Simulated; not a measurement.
Zr$_{2}$NS$_{2}$:
```xyz
5
Lattice="3.4394 0.0000 0.0000 -1.7197 2.9786 0.0000 0.0000 0.0000 38.0000" Properties=species:S:1:pos:R:3 pbc="T T F"
S      0.0000     1.9857    16.1369
Zr     1.7197     0.9929    17.7072
N      0.0000     0.0000    19.0000
Zr     0.0000     1.9857    20.2928
S      1.7197     0.9929    21.8631
```
Free-standing layer in the xy plane with vacuum along z and no interaction between images.

Relaxed with PBE. Special points in fractions of this cell's reciprocal vectors: Γ (0.000, 0.000, 0.000); M (0.500, 0.000, 0.000); K (0.333, 0.333, 0.000).

Task: List the band energies nearest the Fermi level at these points for DFT-PBE with PAW potentials.

Result: In eV from the Fermi level; about four levels below and three above (degenerate sets whole), none deeper than 8.9 eV; points with the same levels are listed once.

```tsv
k	below	above
Γ	-1.80 -1.80 -0.69 -0.69	0.47 0.47 0.93
M	-2.09 -2.06 -1.56 -0.99	1.59 3.06 3.07
K	-2.87 -2.87 -2.67 -2.67	1.38 1.38 1.85
```

Space group P-3m1 (M2XT2 MXene (fcc sites)-type). The layer was typed in or built on a layer type; whether it exists free-standing was not checked. Symmetry was held in the PBE relaxation; its stability against distortions is not shown here. The workflow began spin-polarised and lost its moments. Spin–orbit coupling is left out wherever it is not named.

Potentials: the later of the program's two PAW sets.
